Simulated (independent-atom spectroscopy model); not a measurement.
# X-ray reflectivity of WSe₂ / NiO / ZrN / Al₂O₃

Simulated: specular X-ray reflectivity by Parratt recursion with Névot-Croce roughness and Henke factors; no beam divergence or background; θ is the grazing angle of incidence, not 2θ. Photon energy 8047.8 eV; layers from the top.

```
layer  density (g/cm³)  thickness (nm)  roughness of its top (nm)
 WSe₂             9.16            6.65                       0.12
  NiO             6.42            2.32                       0.77
  ZrN             6.96            9.47                       0.56
Al₂O₃             3.95       substrate                       0.21
```

(θ (°), log₁₀ R): (0.100, -0.01), (0.150, -0.02), (0.200, -0.03), (0.250, -0.04), (0.300, -0.07), (0.350, -0.15), (0.400, -0.55), (0.450, -1.05), (0.500, -0.97), (0.550, -1.27), (0.600, -1.80), (0.650, -1.89), (0.700, -1.89), (0.750, -2.23), (0.800, -2.91), (0.850, -2.66), (0.900, -2.42), (0.950, -2.53), (1.000, -2.85), (1.050, -2.90), (1.100, -2.72), (1.150, -2.74), (1.200, -3.03), (1.250, -3.51), (1.300, -3.43), (1.350, -3.23), (1.400, -3.32), (1.450, -3.67), (1.500, -3.77), (1.550, -3.49), (1.600, -3.41), (1.650, -3.59), (1.700, -3.96), (1.750, -3.96), (1.800, -3.73), (1.850, -3.73), (1.900, -3.99), (1.950, -4.30), (2.000, -4.11), (2.050, -3.93), (2.100, -4.00), (2.150, -4.32), (2.200, -4.51), (2.250, -4.26), (2.300, -4.14), (2.350, -4.27), (2.400, -4.59), (2.450, -4.62), (2.500, -4.38), (2.550, -4.33)

The reflectivity stays below one half from 0.4° on. Away from its ends the grid shows 9 minima deeper than 0.02 in log₁₀ R, and log₁₀ R is -4.3 at 2.55°.
